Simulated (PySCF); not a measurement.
# Data sheet of BNH (linear, H bonded to N; SMILES [B]=N, multiplicity 2)

```csv
quantity,value,level,conditions
dipole moment,0.17 D,"CAM-B3LYP/def2-TZVPD, PySCF",[1]
dipole moment,0.16 D,"M06-2X/def2-TZVPD, PySCF",[2]
dipole moment,0.14 D,"M06-2X/def2-TZVPD, PySCF",[1]
dipole moment,0.37 D,"PBE/def2-TZVPD, PySCF",[1]
dipole moment,0.26 D,"PBE0/def2-TZVPD, PySCF",[2]
mean static polarisability,23.0 bohr³,"CAM-B3LYP/def2-TZVPD, PySCF",[1]
mean static polarisability,22.4 bohr³,"M06-2X/def2-TZVPD, PySCF",[2]
mean static polarisability,22.6 bohr³,"M06-2X/def2-TZVPD, PySCF",[1]
mean static polarisability,23.9 bohr³,"PBE/def2-TZVPD, PySCF",[1]
mean static polarisability,22.6 bohr³,"PBE0/def2-TZVPD, PySCF",[2]
```

[1] gas phase, geometry PBE-D3(BJ)/def2-TZVPD. [2] gas phase, geometry B3LYP-D3(BJ)/def2-TZVPD.

Read each number with its level of theory.
